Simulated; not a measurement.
Nb2O5, in the lowest of the structures calculated here: C2/c (No. 15), mS28; a = 12.7870 Å, b = 4.8865 Å, c = 5.5517 Å, α = γ = 90.00°, β = 104.36°; Nb 8f (0.359, 0.259, 0.245); O 8f (0.206, 0.070, 0.128); O 4e (0.000, 0.106, 0.750); O 8f (0.389, 0.052, 0.523). Method: PBEsol (plane waves to 420 eV, PAW, scalar-relativistic). Element references, the lowest calculated here: Nb (Im-3m), O (C2/m, ferromagnetic, forced by one molecule a cell; α-O2 is antiferromagnetic); gases are represented by their molecular solids.

Q: Estimate the formation energy of this C2/c form of Nb2O5 from the elements that PBEsol returns for this input.

A: -2.70 eV/atom.

Static energies, no anion corrections, no zero-point energy. Values are rounded to 0.01 eV/atom. The compounds carry no spin polarisation.
